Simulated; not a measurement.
**Computed frozen-phonon scan: Na2S (anti-fluorite)**

Na₂S (anti-fluorite)

```xyz
6
Lattice="0.0000 6.5678 6.5678 3.2839 0.0000 3.2839 3.2839 3.2839 0.0000" Properties=species:S:1:pos:R:3 pbc="T T T"
Na     1.6420     1.6420     1.6420
Na     1.6420     4.9259     4.9259
Na     4.9259     4.9259     4.9259
Na     4.9259     8.2098     8.2098
S      0.0000     0.0000     0.0000
S      3.2839     6.5678     3.2839
```

A phonon eigenvector at L = (0.5, 0.0, 0.0) is frozen into this cell: atom i moves by Q times the vector below, so Q is the largest atomic displacement, in Å. The cell is held. (q is in reciprocal vectors of the primitive cell; the cell shown is doubled to hold the pattern.)

| atom | x | y | z |
|---|---|---|---|
| Na1 | -0.577 | 0.577 | 0.577 |
| Na2 | 0.577 | -0.577 | -0.577 |
| Na3 | -0.577 | 0.577 | 0.577 |
| Na4 | 0.577 | -0.577 | -0.577 |

Atoms not listed stay in place.

Computed with PBE (plane waves to 420 eV, PAW, scalar-relativistic). k mesh 9×9×9 (Γ-centred), Fermi-Dirac smearing 0.05 eV. Energies are smeared free energies. Compression counts positive. Na2S was relaxed with its symmetry unable to fall. ΔE is measured from the undisplaced structure.

| Q (Å) | ΔE (eV/cell) | P (GPa) | −dE/dQ from forces (eV/Å) |
|---|---|---|---|
| -0.280 | 0.520 | 0.91 | 3.764 |
| -0.233 | 0.359 | 0.63 | 3.108 |
| -0.187 | 0.229 | 0.40 | 2.469 |
| -0.140 | 0.129 | 0.23 | 1.843 |
| -0.093 | 0.057 | 0.10 | 1.224 |
| -0.047 | 0.014 | 0.03 | 0.611 |
| 0.000 | 0.000 | 0.00 | 0.000 |
| 0.047 | 0.014 | 0.03 | -0.611 |
| 0.093 | 0.057 | 0.10 | -1.224 |
| 0.140 | 0.129 | 0.23 | -1.843 |
| 0.187 | 0.229 | 0.40 | -2.469 |
| 0.233 | 0.359 | 0.63 | -3.108 |
| 0.280 | 0.520 | 0.91 | -3.764 |

Read from the data:

```
Item                                                                                                                  Value
-----------------------------------------------------------  --------------------------------------------------------------
Energy at Q = 0.280 Å                                                                                          520 meV/cell
Space group of the distorted cell                                                        R-3m (No. 166), lowered from Fm-3m
Symmetry of the curve                                                                         even: the same for both signs
Shape of the curve                                           a single well with its minimum at or next to zero displacement
Harmonic wavenumber from the curvature (finite differences)                                                        197 cm⁻¹
Wavenumber by perturbation theory (DFPT, on another k mesh)                                                        197 cm⁻¹
```

(For displaced atoms, the force is minus the slope of the energy, and its curvature is a force constant, which sets phonon frequencies.)
